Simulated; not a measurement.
Sc:
```
CELL_PARAMETERS angstrom
      3.27722     0.00000     0.00000
     -1.63861     2.83815     0.00000
      0.00000     0.00000     5.08199
ATOMIC_POSITIONS crystal
  Sc 0.33333 0.66667 0.75000
  Sc 0.66667 0.33333 0.25000
```

Relaxed with PBEsol. Special points in fractions of this cell's reciprocal vectors: Γ (0.000, 0.000, 0.000); M (0.500, 0.000, 0.000); K (0.333, 0.333, 0.000); A (0.000, 0.000, 0.500); L (0.500, 0.000, 0.500); H (0.333, 0.333, 0.500).

List the band energies nearest the Fermi level at these points for plane-wave PAW PBEsol.

In eV from the Fermi level; about four levels below and three above (degenerate sets whole), none deeper than 8.9 eV; points with the same levels are listed once.

```tsv
k	below	above
Γ	-5.20 -1.69	0.75 1.64 1.64
M	-1.65 -1.11 -0.72 -0.33	1.35 1.37 1.96
K	-0.73 -0.73 -0.63 -0.56	1.06 1.06 2.22
A	-3.60 -3.60	1.02 1.02 1.54 1.54 1.54 1.54
L	-1.54 -1.54	0.08 0.08 1.35 1.35
H	-0.43 -0.43 -0.15 -0.15	0.30 0.30 2.49 2.49
```

Space group P6_3/mmc (hcp (Mg type)). The cell was relaxed with PBEsol under the symmetry of its start. The run is not spin-polarised.

Potentials: the earlier of the program's two PAW sets. The files were generated under PBE; for other functionals the program regenerates the frozen cores, and for LDA and PBEsol the local potential too.
